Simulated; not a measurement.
Ti₂AlN:
```yaml
crystal:
  lattice:
    - [2.96556, 0.00000, 0.00000]
    - [-1.48278, 2.56825, 0.00000]
    - [0.00000, 0.00000, 13.52140]
  atoms:
    - { symbol: Ti, position: [0.33333, 0.66667, 0.08492] }
    - { symbol: Ti, position: [0.66667, 0.33333, 0.91508] }
    - { symbol: Ti, position: [0.66667, 0.33333, 0.58492] }
    - { symbol: Ti, position: [0.33333, 0.66667, 0.41508] }
    - { symbol: Al, position: [0.33333, 0.66667, 0.75000] }
    - { symbol: Al, position: [0.66667, 0.33333, 0.25000] }
    - { symbol: N, position: [0.00000, 0.00000, 0.00000] }
    - { symbol: N, position: [0.00000, 0.00000, 0.50000] }
```

Relaxed with PBEsol.

Q: Decompose the optical modes at the zone centre into irreducible representations, and say which are infrared and Raman allowed.

A: Point group 6/mmm: Γ_opt = A1g + 2A2u + 2B1g + 2B2u + E1g + 2E1u + 2E2g + 2E2u. Infrared: A2u, E1u. Raman: A1g, E1g, E2g.

Q: Assign frequencies (DFPT, DFT-PBEsol with PAW potentials).

A: E2u 106, E2g 151, B2u 161, E1u 188, E1g 236, E2g 240, B1g 255, A2u 346, A1g 366, B1g 386, B2u 562, A2u 563, E2u 616, E1u 617 cm⁻¹.

Subscripts of B labels follow the axes of the standard setting.

Space group P6_3/mmc. The first step of the workflow began from a Materials Project structure, measured or hypothetical; the Crystallography Open Database copy checked does not list it. Whether it is the stable phase at ambient conditions was not checked. The PBEsol relaxation kept the symmetry of its start; of distortions, only those at the zone centre were tested. No spin polarisation was allowed. As this level gives no gap, phonon frequencies hold no LO–TO term and depend on the k-mesh and smearing (Fermi–Dirac, 0.1 eV here).

Potentials: the earlier of the program's two PAW sets. The files were generated under PBE; for other functionals the program regenerates the frozen cores, and for LDA and PBEsol the local potential too.
